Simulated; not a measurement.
**How far is this Tl₂S₃ from the hull?**

Level of theory: DFT PBE, scalar-relativistic, plane waves, PAW. Settings: cutoff 420 eV, Γ-centred meshes spaced at most about 0.3 Å⁻¹, and about 0.25 Å⁻¹ or finer for metals (2π included), Gaussian smearing. No spin polarisation.

The zero of energy is the elements' standard structures at the same level; no fitted shifts are applied.

Temperature and zero-point effects are left out. Weakly bound directions are ill-defined at this level, which has no dispersion term (Tl2S R3). Spin–orbit coupling, which can matter for Tl, is left out. The reference form of S is held partly by dispersion forces, which this level lacks.

The competitors are the elements and 4 reference phases of this chemical system (from databases or known types: Tl2S, Tl2S5, Tl4S3, TlS), relaxed at the same level; other known phases may be missing.

The candidate was reached from: Mg2C3 type (C2/m).

```xyz
5
Lattice="3.1731 -2.8305 0.0000 3.1731 2.8305 0.0000 -1.0086 0.0000 7.0075" Properties=species:S:1:pos:R:3 pbc="T T T"
Tl    0.5306    0.0000    5.4527
Tl    4.8070    0.0000    1.5548
S     3.9492    0.0000    5.5348
S     1.3884    0.0000    1.4727
S     2.6688    0.0000    3.5038
```

Question: Is it stable, and against what?

Answer: Not stable. Its formation energy is -0.007 eV/atom. The lowest competing mixture at this composition is this:

| phase | space group | source | share of atoms | ΔE_f (eV/atom) |
| --- | --- | --- | --- | --- |
| S | - | element | 0.4000 | -0.0011 |
| Tl2S | R3 (No. 146) | Materials Project | 0.6000 | -0.353 |

The lowest database cell of S (-0.0011) lies slightly below the reference, hence the non-zero entry.

The mixture lies at -0.212 eV/atom, and the candidate lies 0.20 eV/atom above it. The candidate matches no cell in the subsets of the Crystallography Open Database and the Materials Project at hand. The margin is far too high for a likely synthesis. It holds S–S units of three or more atoms (shortest 2.40 Å).
